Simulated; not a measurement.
Input file for the program:

Input:
```yaml
crystal:
  lattice:
    - [2.5956906854, 0.0, 0.0]
    - [0.0, 2.5956906854, 0.0]
    - [0.0, 0.0, 5.9945637947]
  atoms:
    - { symbol: C, position: [0.0, 0.0, 0.75] }
    - { symbol: C, position: [0.0, 0.0, 0.25] }
    - { symbol: C, position: [0.5, 0.0, 0.8880517729] }
    - { symbol: C, position: [0.5, 0.0, 0.1119482271] }
    - { symbol: C, position: [0.0, 0.5, 0.3880517729] }
    - { symbol: C, position: [0.0, 0.5, 0.6119482271] }
kpoints:
  mp_grid: { grid: [16, 16, 7] }
basis: { xc_grid: 2 }
hamiltonian:
  xc: pbe
  pseudopotentials: { paw: { folder: ./paw }, kind: paw }
scf:
  occupations: { method: gaussian, width: 0.05 }
relax:
  f_tol: 0.01
  max_steps: 60
  cell: { stress_tol: 0.03 }
output: { eigenvalues: true }
```

Output (shortened):

```
Pseudopotential: C, paw, valence charge 4
Functional definition: PBE
Crystal: 6 atoms, lattice volume = 40.389 Å³
Basis set: ecut = 420 eV, 793 PW (Γ), exchange–correlation on 36×36×90 points (8 copies of the dense FFT grid, shifted against one another)
Bands: 18, of which v1, the nominal top of the filled ones, is band 12 counted from 1 (11 counted from 0)
Symmetry: 16 space group operations
Space group: P42/mmc (ITA 131), of the structure as read, at distance tolerance 3.4e-5 Å
k-points: 180 of 1792
SCF 1 converged in 7 iterations: F = -1502.110921 eV  dr2 = 4.61e-8
relax step   1: F+E_penalty+E_count = -1502.11092092 eV  Δ(F+E_penalty+E_count) = +0.000e0 eV  max|allowed force component| = 1.906e-1 eV/Å  Δτ_max = 0.0000 Å  P = +0.276 GPa  Ω = 40.389 Å³  (7 SCF iters, dr2 threshold 1.00e-7 eV, accepted)
Crystal: 6 atoms, lattice volume = 40.462 Å³
Basis set: ecut = 420 eV, 791 PW (Γ), exchange–correlation on 36×36×90 points (8 copies of the dense FFT grid, shifted against one another)
SCF 2 converged in 6 iterations: F = -1502.111822 eV  dr2 = 3.78e-12
relax step   2: F+E_penalty+E_count = -1502.11182232 eV  Δ(F+E_penalty+E_count) = -9.014e-4 eV  max|allowed force component| = 9.942e-2 eV/Å  Δτ_max = 0.0000 Å  P = +0.129 GPa  Ω = 40.462 Å³  energy of the carried Pulay correction = -2.211e-4 eV  (6 SCF …
Crystal: 6 atoms, lattice volume = 40.475 Å³
SCF 3 converged in 6 iterations: F = -1502.111981 eV  dr2 = 5.86e-13
relax step   3: F+E_penalty+E_count = -1502.11198107 eV  Δ(F+E_penalty+E_count) = -1.588e-4 eV  max|allowed force component| = 2.311e-2 eV/Å  Δτ_max = 0.0007 Å  P = +0.066 GPa  Ω = 40.475 Å³  energy of the carried Pulay correction = -2.618e-4 eV  (6 SCF …
Crystal: 6 atoms, lattice volume = 40.484 Å³
SCF 4 converged in 6 iterations: F = -1502.111968 eV  dr2 = 9.73e-14
relax step   4: F+E_penalty+E_count = -1502.11196836 eV  Δ(F+E_penalty+E_count) = +1.272e-5 eV  max|allowed force component| = 2.292e-4 eV/Å  Δτ_max = 0.0002 Å  P = +0.003 GPa  Ω = 40.484 Å³  energy of the carried Pulay correction = -2.887e-4 eV  (6 SCF …
Crystal: 6 atoms, lattice volume = 40.484 Å³
SCF 5 converged in 8 iterations: F = -1502.112311 eV  dr2 = 1.89e-16
relax step   5: F+E_penalty+E_count = -1502.11231057 eV  Δ(F+E_penalty+E_count) = -3.422e-4 eV  max|allowed force component| = 1.372e-4 eV/Å  Δτ_max = 0.0000 Å  P = +0.018 GPa  Ω = 40.484 Å³  stress off target by 3.53e-2 GPa  SCF on the basis re-selected at …
Crystal: 6 atoms, lattice volume = 40.487 Å³
SCF 6 converged in 7 iterations: F = -1502.112302 eV  dr2 = 1.58e-14
relax step   6: F+E_penalty+E_count = -1502.11230178 eV  Δ(F+E_penalty+E_count) = +8.792e-6 eV  max|allowed force component| = 2.808e-6 eV/Å  Δτ_max = 0.0000 Å  P = +0.000 GPa  Ω = 40.487 Å³  energy of the carried Pulay correction = -9.249e-6 eV  (7 SCF …
Crystal: 6 atoms, lattice volume = 40.487 Å³
SCF 7 converged in 8 iterations: F = -1502.112309 eV  dr2 = 6.06e-14
relax step   7: F+E_penalty+E_count = -1502.11230852 eV  Δ(F+E_penalty+E_count) = -6.741e-6 eV  max|allowed force component| = 5.681e-8 eV/Å  Δτ_max = 0.0000 Å  P = +0.000 GPa  Ω = 40.487 Å³  stress off target by 3.09e-4 GPa  SCF on the basis re-selected at …
SCF converged after 8 iterations
Stability not checked: this state was not tested for a lower state beside it, because too few of the mixer's solves of this state at the end of the SCF gave a …
Free energy (F): -1502.112309 eV
Harris-Foulkes:  -1502.112309 eV  (|F-HF|=4.55e-13)
Internal energy: -1502.111910 eV  (E = F + TS)
E sigma→0 (E₀):  -1502.112109 eV
Entropy (-TS):   -0.000399 eV (-0.066 meV/atom)
Fermi energy:    10.965846 eV
--- Per-component energies (eV) ---
  E_band       = 41.943345
  E_kinetic    = 530.277714
  E_local      = -487.872165  (includes V_loc(G=0)·N_el)
  E_nonlocal   = 139.552621
  E_hartree    = 127.032038
  E_xc         = -282.267642
  E_vxc        = -348.034400  (∫ρ·V_xc dr)
  E_paw        = -599.729229  (= ΣΔE_a)
  E_vpaw       = -46.044623  (= ΣTr[D̂ρ^β])
  E_aug_tail   = 0.000120  (compensation charges beyond the density's cutoff)
  E_ewald      = -929.105366
  E_smearing   = -0.000399  (= −TS)
  E_closure    =  0.000000  (closes the sum)
  Σ components = -1502.112309   (vs F -1502.112309, Δ=0.00e0)
--- Forces (eV/Å), atoms counted from 1 ---
  atom   1  C      0.00000000     0.00000000     0.00000000
  atom   2  C      0.00000000     0.00000000     0.00000000
  atom   3  C      0.00000000     0.00000000     0.00000006
  atom   4  C      0.00000000     0.00000000    -0.00000006
  atom   5  C      0.00000000     0.00000000     0.00000006
  atom   6  C      0.00000000     0.00000000    -0.00000006
  max |Σ_I F_I| component: 0.00e0 eV/Å
--- Stress (GPa, compression-positive) ---
        0.000226       0.000000       0.000000
        0.000000       0.000226       0.000000
        0.000000       0.000000       0.000309
  P = ⅓ Tr σ = 0.0003 GPa (0.003 kbar)
--- Band table (eV; the first three rows and the last of 180) ---
  k-point 0: bands = ["-9.6721", "-7.2803", "-5.8025", "0.6968", "2.8068", "4.4658", "4.4658", "6.5106", "6.5106", "8.1917", "10.3685", "10.3685", "14.1583", "15.1554", "16.3752", "16.8647", "16.8647", "18.0816"]
  k-point 1: bands = ["-9.6101", "-7.6166", "-5.3579", "0.0507", "3.4481", "4.5088", "4.5088", "6.3841", "6.3841", "8.0121", "10.5875", "10.5875", "14.1887", "15.0675", "16.3585", "16.3585", "16.4797", "17.9987"]
  k-point 2: bands = ["-9.4249", "-8.1805", "-4.4715", "-1.0916", "4.5686", "4.6228", "4.6228", "6.1049", "6.1049", "7.4967", "11.1205", "11.1205", "14.2818", "14.8664", "15.4246", "15.4246", "16.7375", "17.7666"]
  k-point 179: bands = ["-3.2665", "-3.2665", "-2.7097", "-2.3292", "0.0530", "0.0530", "3.1558", "3.1558", "3.4350", "4.3614", "4.7331", "5.2427", "11.4757", "12.7439", "16.3259", "16.3259", "19.8303", "21.2170"]
--- Relaxed structure (5 steps of the walk, 5 accepted, 2 SCFs on fresh bases) ---
  F+E_penalty+E_count = -1502.11230852 eV   max|allowed force component| = 5.681e-8 eV/Å   (the final SCF, on the basis selected at the relaxed cell)
  cell:  # Å, volume = 40.4873 Å³
    - [2.6003871528315794, 0.0, 0.0]
    - [0.0, 2.6003871528315794, 0.0]
    - [0.0, 0.0, 5.9874644489199]
  atoms:
    - { symbol: C, position: [0.0, 0.0, 0.7500000000000001] }
    - { symbol: C, position: [0.0, 0.0, 0.25] }
    - { symbol: C, position: [0.5, 0.0, 0.8882236600461739] }
    - { symbol: C, position: [0.5, 0.0, 0.11177633995382627] }
    - { symbol: C, position: [0.0, 0.5, 0.38822366004617365] }
    - { symbol: C, position: [0.0, 0.5, 0.6117763399538262] }
```

Cost: very roughly 80 core-seconds on shared cores.

Space group P4_2/mmc. The start of the workflow was typed in or built on a structure type; neither database checked (COD, Materials Project) lists it. It is not the phase usual at ambient conditions (space group No. 194, 227). The cell was relaxed with PBE under the symmetry of its start; whether a distortion lowers the energy is not shown.

Potentials: the earlier of the program's two PAW sets.

The program is a plane-wave DFT code.
